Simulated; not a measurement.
Data:

FeGe:
```
CELL_PARAMETERS angstrom
      4.89826     0.00000     0.00000
     -2.44913     4.24202     0.00000
      0.00000     0.00000     7.97037
ATOMIC_POSITIONS crystal
  Fe 0.50000 0.00000 0.00000
  Fe 0.50000 0.50000 0.00000
  Fe 0.00000 0.50000 0.00000
  Ge 0.00000 0.00000 0.00000
  Ge 0.33333 0.66667 0.25000
  Ge 0.66667 0.33333 0.25000
  Fe 0.50000 0.00000 0.50000
  Fe 0.50000 0.50000 0.50000
  Fe 0.00000 0.50000 0.50000
  Ge 0.00000 0.00000 0.50000
  Ge 0.33333 0.66667 0.75000
  Ge 0.66667 0.33333 0.75000
```
The run is spin-polarised.

This is the PBEsol-relaxed structure.

Task: All from PBEsol (plane waves, PAW), unless another level is named. Estimate the magnetic order.

Result: antiferromagnetic.

Space group P6/mmm. The workflow started from a Materials Project entry (that database holds measured and hypothetical structures alike); the Crystallography Open Database copy checked does not list it. COD files the formula under space group No. 198, so this cell is another polymorph or a model. Its standing as an ambient phase is unchecked. Symmetry was held in the PBEsol relaxation, as lowered by the spin order; whether a distortion lowers the energy is not shown. The final state is antiferromagnetic, chosen from 4 collinear starts compared on coarse meshes (ties went to the first, and starts can fall back to one state), not a proven ground state. The program gave a warning on the electronic state, which may not be the lowest.

Potentials: the later of the program's two PAW sets.
